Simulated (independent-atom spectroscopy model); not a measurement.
Simulated primary fluorescence of a thick homogeneous sample (Sherman equation, xraylib cascade cross sections); no secondary enhancement or detector response. Only a fixed set of main lines is modelled (Kα, Kβ; from Sc Lℓ, Lη, Lα, Lβ1-4,6,15, Lγ1-3; from Gd Mα and Mβ, which are rough), and Siegbahn partners within 80 eV are merged at their weighted mean. Lines under 1 keV or 0.3 % are left out. Conditions: 15 keV photons, incidence 45°, take-off 45° from the surface.

**Question.** Which composition gives this spectrum?

| energy (keV) | relative intensity |
| --- | --- |
| 3.690 | 1.2 |
| 7.472 | 100.0 |
| 8.265 | 15.7 |

A. Ca₂Ni₃
B. CaNi₂
C. CaNi₅
D. Ca₂Ni₇

**Answer.** D. Assignments: 3.690 Ca Kα1,2, 7.472 Ni Kα1,2, 8.265 Ni Kβ1,3. In a thick sample the intensity ratios also depend on absorption in the matrix, so the composition follows only by matching a full calculation.
